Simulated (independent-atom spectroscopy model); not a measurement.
Model calculation of the refractive index n = 1 − δ + i β from Henke atomic scattering factors, independent atoms; the tables cover 30 eV to 30 keV.

The intended calculation: CeBiRh, density 9.956 g/cm³, photon energy 22162.9 eV.

**Question.** This was typed. What does the program do?

```yaml
formula: CeBiRh
density: 9.956   # g/cm3
photon_energy: 100000   # eV
```

**Answer.** It refuses the input: photon energy outside the tables. The typed 100000 eV is above 30 keV. The sound input gives δ = 3.385e-06 and β = 1.816e-07.
